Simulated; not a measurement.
CaEu3 with scf.initial_density.chi_scale, scf.occupations.width, scf.occupations.method changed

All numbers are calculated (PBEsol, collinear spin, no spin-orbit coupling; PAW set soft_2, 420 eV, k-mesh 6×6×6), not measured. These are the settings of the reference run.

Cell:

```xyz
8
Lattice="7.6512 0.0000 0.0000 -3.8256 6.6261 0.0000 0.0000 0.0000 6.1636" Properties=species:S:1:pos:R:3 pbc="T T T"
Ca    3.8256    2.2087    1.5409
Ca    0.0000    4.4174    4.6227
Eu    1.9061    1.1005    4.6227
Eu    5.7451    1.1005    4.6227
Eu    3.8256    4.4252    4.6227
Eu    1.9195    5.5256    1.5409
Eu   -1.9195    5.5256    1.5409
Eu    0.0000    2.2010    1.5409
```

The reference run of this cell is solved again as a single point with these keys changed:

| key | reference run | changed run |
| --- | --- | --- |
| scf.initial_density.chi_scale | not typed | 0.0 |
| scf.occupations.width | 0.05 | not typed |
| scf.occupations.method | gaussian | tetrahedron_uncorrected |

Problem. How far do the results move?

Solution. 

```
                                    quantity  reference run  changed run
energy, changed less reference (meV an atom)              0          7.1
                              pressure (GPa)            0.0          0.0
                        largest force (eV/Å)           0.00         0.01
                        gap on the mesh (eV)           0.00         0.00
                     moment of the cell (μB)          45.92        45.32
```

The energy moves by 7.1 meV an atom (0.06 eV for the cell). It took 20 iterations.

Caveats: the reference run: 4f shell without a U, which puts 4f levels too near the Fermi level; the reference run: open f or d shells may hold a state above the lowest; a single point, atoms not relaxed again.

Cost: of two timed runs behind this (inputs of 8 atoms), the shorter needed 61 s of wall time and the longer 4.2 min, on 8 threads of Arm Neoverse V1. For example: PBEsol cell relaxation, 4.2 min. Launch command: `dft run input.yaml --threads 8 --pin off --max-ram 14336MiB --backend cpu --events-out ev --progress --plain --runs-dir out`. The hosts were shared, and the program was a development build.
